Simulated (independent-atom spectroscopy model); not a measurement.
Ion backscattering of Zr₃Al₃C₅

Material: Zr₃Al₃C₅, density 5.137 g/cm³ (from a DFT-relaxed cell). Calculated for a thin film: kinematic factor at the mean atomic weight, Rutherford cross section in the laboratory frame with L'Ecuyer screening, area = atoms × cross section. Energy loss, isotope splitting and nuclear resonances are left out, resolution is ideal, and atoms about as light as the ion give no peak.

Input settings:

```yaml
task: "rbs"
elements: ["Zr", "Al", "C"]
counts: [3, 3, 5]
density: 5.137   # g/cm^3
ion: "He"
ion_energy: 2.0   # MeV
scattering_angle: 160   # deg
```

Conditions: 2 MeV ⁴He ions, scattering angle 160°.

| energy (keV) | assignment | relative intensity | kinematic factor | cross section (b/sr) |
| --- | --- | --- | --- | --- |
| 521 | C | 3.0 | 0.2604 | 0.0397 |
| 1120 | Al | 10.2 | 0.5600 | 0.223 |
| 1687 | Zr | 100.0 | 0.8434 | 2.18 |

Task: How do the shares of the listed intensity compare with the atomic fractions?

Result: Zr: 88.3 % of the intensity, 27.3 % of the atoms; Al: 9.0 % of the intensity, 27.3 % of the atoms; C: 2.7 % of the intensity, 45.5 % of the atoms. The Rutherford cross section grows roughly as Z².
